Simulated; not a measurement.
CeTaN₃:
```xyz
5
Lattice="4.0160 0.0000 0.0000 0.0000 4.0160 0.0000 0.0000 0.0000 4.0160" Properties=species:S:1:pos:R:3 pbc="T T T"
Ce     0.0000     0.0000     0.0000
Ta     2.0080     2.0080     2.0080
N      2.0080     2.0080     0.0000
N      2.0080     0.0000     2.0080
N      0.0000     2.0080     2.0080
```

Relaxed with PBEsol. Special points in fractions of this cell's reciprocal vectors: Γ (0.000, 0.000, 0.000); X (0.000, 0.500, 0.000); M (0.500, 0.500, 0.000); R (0.500, 0.500, 0.500).

List the band energies nearest the Fermi level at these points for plane-wave PAW PBEsol.

In eV from the Fermi level; about four levels below and three above (degenerate sets whole), none deeper than 8.9 eV; points with the same levels are listed once.

```json
[
 {"k": "Γ", "below": "-2.75 -2.75 -2.75 -1.76 -1.76 -1.76", "above": "0.21 0.21 0.21"},
 {"k": "X", "below": "-2.69 -0.18 -0.18 -0.10", "above": "0.12 0.25 0.25"},
 {"k": "M", "below": "-4.14 -4.14 -1.75 -1.75 -1.17", "above": "0.08 0.13 0.13"},
 {"k": "R", "below": "-4.63 -4.63 -4.63 -0.43 -0.43 -0.43", "above": "0.15 0.15 0.15"}
]
```

Space group Pm-3m (cubic perovskite). The start of the workflow was typed in or built on a structure type; neither database checked (COD, Materials Project) lists it. Whether it is the stable phase at ambient conditions was not checked. The PBEsol relaxation kept the symmetry of its start. At this level the phase is dynamically unstable (imaginary phonons). The workflow began spin-polarised and lost its moments. The 4f shell is in the valence. No Hubbard U is applied. Scalar-relativistic: spin–orbit coupling is off unless named, which matters more the heavier the elements.

Potentials: the earlier of the program's two PAW sets. The files were generated under PBE; for other functionals the program regenerates the frozen cores, and for LDA and PBEsol the local potential too.
